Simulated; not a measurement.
This cell of VN (rock salt) is off equilibrium:

```xyz
2
Lattice="0.0000 2.0584 2.0584 2.0584 0.0000 2.0584 2.0584 2.0584 0.0000" Properties=species:S:1:pos:R:3 pbc="T T T"
N      0.0000     0.0000     0.0000
V      1.8392     1.8392     2.2134
```

Calculation: PBE (plane waves to 420 eV, PAW, scalar-relativistic). k mesh 16×16×16 (Γ-centred), Fermi-Dirac smearing 0.05 eV. The energy includes the smearing's −TS. Compression counts positive. With partly filled bands, energies and forces of such displacements shift with the k mesh and the smearing. VN is run without spin polarisation. VN was relaxed with its symmetry unable to fall.

Task: What forces act on the atoms (eV/Å, Cartesian)?

Result: 
```csv
atom,Fx,Fy,Fz
N1,-1.709,-1.709,1.010
V2,1.709,1.709,-1.010
```

Task: What is the stress tensor (GPa)?

Result: 
```
   22.7     -5.1      3.5
   -5.1     22.7      3.5
    3.5      3.5     11.5
```
The pressure, a third of the trace, is 19.0 GPa.

Task: In it atom 2 sits (-0.219, -0.219, 0.155) Å away from its relaxed site. What is its energy relative to the relaxed cell?

Result: 415 meV/cell.

(A displaced cell: forces are minus the slopes of the energy, force constants its curvatures, and phonons follow from these.)
